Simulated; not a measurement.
# How far is this Ti4C from the hull?

These are results of DFT PBE, scalar-relativistic, plane waves, PAW, not measurements. All cells share a 420 eV cutoff and Γ-centred k meshes spaced at most about 0.3 Å⁻¹ (about 0.25 or finer for metals, 2π included). No spin polarisation.

Formation energies are uncorrected and refer to the elements' standard structures at the same level.

Temperature and zero-point effects are left out. The reference form of C is held partly by dispersion forces, which this level lacks.

The competitors are the elements and 4 reference phases of this chemical system (from databases or known types: Ti2C, Ti3C2, Ti8C5, TiC), relaxed at the same level; other known phases may be missing.

The candidate was reached from: Ni4N type (Pm-3m).

```
Ti C
1.0
     4.22896    0.00000    0.00000
     0.00000    4.22896    0.00000
     0.00000    0.00000    4.22896
Ti C
4 1
Direct
  0.00000 0.50000 0.00000
  0.00000 0.00000 0.50000
  0.50000 0.00000 0.00000
  0.50000 0.50000 0.50000
  0.00000 0.00000 0.00000
```

Question: Where does it stand against these competitors?

Answer: Not stable. Its formation energy is -0.267 eV/atom. The lowest competing mixture at this composition is this:

```
phase      space group             source  share of atoms  ΔE_f (eV/atom)
   Ti                -            element          0.4000         -0.0055
 Ti2C  Fd-3m (No. 227)  Materials Project          0.6000          -0.664
```

The lowest database cell of Ti (-0.0055) lies slightly below the reference, hence the non-zero entry.

The mixture lies at -0.401 eV/atom, and the candidate lies 134 meV/atom above it (133 meV/atom from unrounded values). The candidate matches no cell in the subsets of the Crystallography Open Database and the Materials Project at hand. It is metastable at best. Whether it is a true minimum wasn't tested by phonons.
